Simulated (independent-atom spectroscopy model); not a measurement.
Angle-resolved photoemission from 0.46 nm IrO₂ on InP

Simulated: angle-resolved photoelectron peak ratio of a uniform film on a substrate, with effective attenuation lengths from TPP-2M inelastic mean free paths (nominal band gaps) corrected for elastic scattering by the single-scattering albedo, Dirac-Hartree-Slater cross sections, magic-angle geometry in the dipole approximation. Angles are from the surface normal. Film IrO₂ (10.87 g/cm³) on InP (4.81 g/cm³), photon energy 1486.7 eV, peaks Ir 4d5/2 (film) and In 3d5/2 (substrate).

Attenuation lengths: 1.37 nm for the film peak in the film, 1.23 nm for the substrate peak in the film and 1.98 nm in the substrate.

The ratio is R = R∞·[1 − exp(−d/(L_f cos θ))]/exp(−d/(L_s cos θ)), with L_f and L_s the first two lengths and R∞ = 0.8421 the ratio of the bulk signals, which holds the third.

```tsv
emission angle (°)	film/substrate ratio
0	0.350
10	0.357
20	0.378
30	0.418
40	0.488
45	0.541
50	0.614
55	0.718
```
